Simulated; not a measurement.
An input:

Input:
```yaml
crystal:
  lattice:
    - [3.8513339295, 0.0, 0.0]
    - [-1.9256669647, 3.3353530214, 0.0]
    - [0.0, 0.0, 6.524092332]
  atoms:
    - { symbol: Mg, position: [0.0, 0.0, 0.0] }
    - { symbol: Br, position: [0.3333333333, 0.6666666667, 0.2294100303] }
    - { symbol: Br, position: [0.6666666667, 0.3333333333, 0.7705899697] }
kpoints:
  mp_grid: { grid: [8, 8, 5] }
hamiltonian:
  xc: r2scan
  pseudopotentials: { kind: paw }
scf:
  occupations: { method: gaussian, width: 0.01 }
relax:
  f_tol: 0.01
  max_steps: 60
  cell: { stress_tol: 0.008 }
output: { eigenvalues: true }
```

Q: How many symmetry operations and irreducible k-points will the run report?

A: 12 operations, 40 of 320 k-points.

Q: With a cutoff of 500 eV, how many plane waves at Γ?

A: 2057.

It took roughly 16 core-seconds on shared server cores.

Space group P-3m1 (CdI2 type). The first step of the workflow began from a Materials Project structure, measured or hypothetical; the Crystallography Open Database files this formula in space group No. 164, but the cells were not matched. Its standing as an ambient phase is unchecked. Symmetry was held in the r²SCAN relaxation; whether a distortion lowers the energy is not shown. A crystal of weakly bound layers computed without a dispersion correction: the cell and the soft elastic constants depend strongly on that.

Potentials: the later of the program's two PAW sets.

The program is a plane-wave DFT code.
